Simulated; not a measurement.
WO$_{3}$ (ReO3 type, Pm-3m) at seven volumes, HSE06 (plane waves, PAW), scaled uniformly. One row is withheld.

| V (Å³/atom) | P (GPa) | gap on the k-mesh (eV) |
|---|---|---|
| 12.320 | 31.14 | 1.95 |
| 12.726 | ? | ? |
| 13.132 | 8.75 | 1.81 |
| 13.538 | 0.00 | 1.75 |
| 13.944 | -7.45 | 1.68 |
| 14.351 | -13.77 | 1.62 |
| 14.757 | -19.14 | 1.56 |

Q: Fit the shown pressures and predict the withheld one.

A: Third-order Birch–Murnaghan: P = (3/2)B₀(x^(7/2) − x^(5/2))[1 + (3/4)(B′ − 4)(x − 1)] with x = (V₀/V)^(2/3). Least squares on the six rows gives V₀ = 13.538 Å³/atom, B₀ = 268.3 GPa, B′ = 4.40. At V = 12.726, x = 1.0421 and P = 19.02 GPa. The run itself gave 19.04 GPa.

Q: Do the same for the gap.

A: A parabola in y = ln(V/V₀) is nearly a straight line here, E_g ≈ 1.75 - 2.2y eV, with a small curvature that the rows barely fix; at y = -0.0619 the fit with unrounded coefficients gives 1.88 eV. The run gave 1.88 eV.

The first step of the workflow began from a Materials Project structure, measured or hypothetical; the Crystallography Open Database copy checked does not list it. COD files the formula under space group No. 2, 14, 62, 129, 130, 191. Its standing as an ambient phase is unchecked. The HSE06 relaxation kept the symmetry of its start; its stability against distortions is not shown here. The run is not spin-polarised. Scalar-relativistic: spin–orbit coupling is off unless named, which matters more the heavier the elements.

Potentials: the earlier of the program's two PAW sets. The files were generated under PBE; for other functionals the program regenerates the frozen cores, and for LDA and PBEsol the local potential too.
